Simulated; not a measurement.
Relaxed structures of Cu for which phonons were computed (DFPT at Γ and, for small cells, zone-boundary points). Level of theory: PBEsol (plane waves to 420 eV, PAW, scalar-relativistic).

```csv
structure,"E − E(Fm-3m, cF4, fcc (Cu type)) (eV/atom)",V (Å³/atom)
"P6₃/mmc, hP4, AFLOW prototype A_hP4_194_ac (A3', as in La)",0.01,11.31
"P6/mmm, hP3",0.09,11.51
"P6₃/mmc, hP2, hcp (Mg type)",0.01,11.32
"R-3m, hR2",0.16,11.84
"Fm-3m, cF4, fcc (Cu type)",0.00,11.31
"Im-3m, cI2, bcc (W type)",0.04,11.36
"Pm-3n, cP8",0.12,11.61
```

Q: Which of them are dynamically unstable at the sampled points?

A: 
- P6₃/mmc, hP4, AFLOW prototype A_hP4_194_ac (A3', as in La): nothing beyond 15i cm⁻¹
- P6/mmm, hP3: unstable, lowest mode about 85i cm⁻¹
- P6₃/mmc, hP2, hcp (Mg type): nothing beyond 15i cm⁻¹
- R-3m, hR2: unstable, lowest mode about 65i cm⁻¹
- Fm-3m, cF4, fcc (Cu type): nothing beyond 15i cm⁻¹
- Im-3m, cI2, bcc (W type): nothing beyond 15i cm⁻¹, though the softest mode is slightly imaginary
- Pm-3n, cP8: nothing beyond 15i cm⁻¹, though the softest mode is slightly imaginary

Probably no minimum, since a slightly shaken restart fell lower: R-3m, hR2 (by 0.16 eV/atom, to Fm-3m). 1 run with a doubtful electronic state, a coarser numerical grid, an end not at rest or a source that can't be used is left out. Each run could gain symmetry but not lose that of its start, so entries can be saddle points. From databases, or of a type measured for this composition: Fm-3m, cF4, fcc (Cu type); the others are generated cells (placed on structure types, drawn at random, substituted or restacked) that were not matched to a known phase here. Static energies at zero pressure. No spin polarisation in the result.
